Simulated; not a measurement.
In DFT-PBE with PAW potentials, Ti$_{2}$Pd in the MoSi2 or CaC2 type structure (I4/mmm) relaxes to a = 3.122 Å, c = 9.972 Å. Against the elements it lies at -0.45 eV/atom, with no fitted shifts.

Electronic character: metallic (no gap).

An equation-of-state fit gives a bulk modulus of 140 GPa.

The workflow started from an entry of the Crystallography Open Database (COD). Its standing as an ambient phase is unchecked. The cell was relaxed with PBE under the symmetry of its start; whether a distortion lowers the energy is not shown. The run is not spin-polarised. Axis ratios of metals converge slowly with the k-mesh, so a and c are less sure than the volume. The references are the lowest solids computed at this level, not always the standard phases. Scalar-relativistic: spin–orbit coupling is off unless named, which matters more the heavier the elements.

Potentials: the later of the program's two PAW sets.
